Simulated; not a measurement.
Crystals of one structure type (wurtzite) and one family of elements, relaxed and computed with PBEsol (plane waves, PAW).

| crystal | gap (eV) | ε∞ |
|---|---|---|
| BP | 0.83 | 9.30 |
| BAs | 1.02 | 9.80 |
| AlAs | 1.62 | ? |
| AlP | 1.82 | 8.40 |
| GaN | 1.88 | 5.90 |
| BN | 4.96 | 4.64 |

Q: Fit a straight line to ln ε∞ against ln E_g and predict the withheld value.

A: Least squares on the 5 shown rows: ln ε∞ = -0.42 × ln E_g + (2.214), with a scatter of 12 %. For AlAs this gives 7.47. The run itself gave 9.65, outside the scatter: the line misses something about this case.

Not the usual ambient phase: BP, wurtzite; BAs, wurtzite; AlAs, wurtzite; AlP, wurtzite; BN, wurtzite. All cells were relaxed under the symmetry of their starts (and spin orders); stability against distortions was not tested throughout. Scalar-relativistic: spin–orbit coupling is off unless named, which matters more the heavier the elements.

Potentials: the later of the program's two PAW sets.
